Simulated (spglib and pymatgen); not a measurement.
# GaCo in Pm-3m

Space group Pm-3m (No. 221); a = 2.8472 Å, b = 2.8472 Å, c = 2.8472 Å, α = 90.00°, β = 90.00°, γ = 90.00°

```
atom  site  symmetry       x       y       z
----  ----  --------  ------  ------  ------
Ga      1b      m-3m  0.5000  0.5000  0.5000
Co      1a      m-3m  0.0000  0.0000  0.0000
```

Task: Describe the stacking of atomic layers parallel to (110) and the surface mesh of an ideal cut.

Result: Surface mesh 2.847 Å × 4.027 Å, angle 90.0°, area 11.46 Å². The stacking repeats (up to a lateral shift) every 2.013 Å. Layers (atoms within 0.1 Å grouped), per mesh:

```csv
layer,height (Å),atoms,gap to next (Å)
1,0.00,Co Ga,2.01
```

Structure: Materials Project mp-1121, relaxed with DFT. Analysis: spglib and pymatgen, 0.01 Å.
